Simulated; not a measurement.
MgTiNO in space group P4/mmm (No. 123; Ti on 1a, N on 1c, Mg on 1d, O on 1b), PBEsol (plane waves, PAW), all energies at zero smearing, with the estimated change up to a 700 eV cutoff added, with one set of potentials and settings (totals compare only within such a set). Cell of 4 atoms (1 Ti, 1 N, 1 Mg, 1 O): -5331.265 eV.

```
element                            reference phase  E (eV/atom)
-------  -----------------------------------------  -----------
Ti                     P6/mmm, 3 atoms in the cell   -2473.9117
N                       P2_13, 8 atoms in the cell    -378.4882
Mg                   P6_3/mmc, 2 atoms in the cell   -1912.0511
O        C2/m, 4 atoms in the cell, spin-polarised    -558.3554
```

Formation energy per atom, worked out: (-5331.265 − 1×(-2473.9117) − 1×(-378.4882) − 1×(-1912.0511) − 1×(-558.3554))/4 = -2.115 eV/atom (-204 kJ per mol of atoms), at 0 K, without zero-point energy or fitted corrections.

The start of the workflow was typed in or built on a structure type; neither database checked (COD, Materials Project) lists it. Whether it is the stable phase at ambient conditions was not checked. Symmetry was held in the PBEsol relaxation; its stability against distortions is not shown here. The workflow began spin-polarised and lost its moments. The references are the lowest solids computed at this level, not always the standard phases (solids in place of the gases).

Potentials: the later of the program's two PAW sets.
